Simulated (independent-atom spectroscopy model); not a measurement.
X-ray reflectivity of NiO / Si

Model calculation of the specular X-ray reflectivity by Parratt recursion with Névot-Croce roughness and Henke factors; no beam divergence or background; θ is the grazing angle of incidence, not 2θ. Photon energy 17479.3 eV; layers from the top.

| layer | density (g/cm³) | thickness (nm) | roughness of its top (nm) |
| --- | --- | --- | --- |
| NiO | 6.4 | 2.32 | 0.47 |
| Si | 2.33 | substrate | 0.65 |

| θ (°) | log₁₀ R |
| --- | --- |
| 0.1 | -0.04 |
| 0.15 | -0.99 |
| 0.2 | -1.37 |
| 0.25 | -1.67 |
| 0.3 | -1.93 |
| 0.35 | -2.17 |
| 0.4 | -2.42 |
| 0.45 | -2.67 |
| 0.5 | -2.92 |
| 0.55 | -3.19 |
| 0.6 | -3.48 |
| 0.65 | -3.77 |
| 0.7 | -4.09 |
| 0.75 | -4.41 |
| 0.8 | -4.72 |
| 0.85 | -4.97 |
| 0.9 | -5.15 |
| 0.95 | -5.27 |
| 1 | -5.36 |
| 1.05 | -5.45 |
| 1.1 | -5.56 |
| 1.15 | -5.69 |
| 1.2 | -5.84 |
| 1.25 | -6.01 |
| 1.3 | -6.20 |
| 1.35 | -6.40 |
| 1.4 | -6.61 |
| 1.45 | -6.82 |
| 1.5 | -7.04 |
| 1.55 | -7.26 |
| 1.6 | -7.48 |
| 1.65 | -7.69 |
| 1.7 | -7.90 |
| 1.75 | -8.11 |
| 1.8 | -8.31 |
| 1.85 | -8.52 |
| 1.9 | -8.73 |
| 1.95 | -8.95 |

The reflectivity stays below one half from 0.15° on. Away from its ends the grid shows no minima deeper than 0.02 in log₁₀ R, and log₁₀ R is -8.9 at 1.95°.
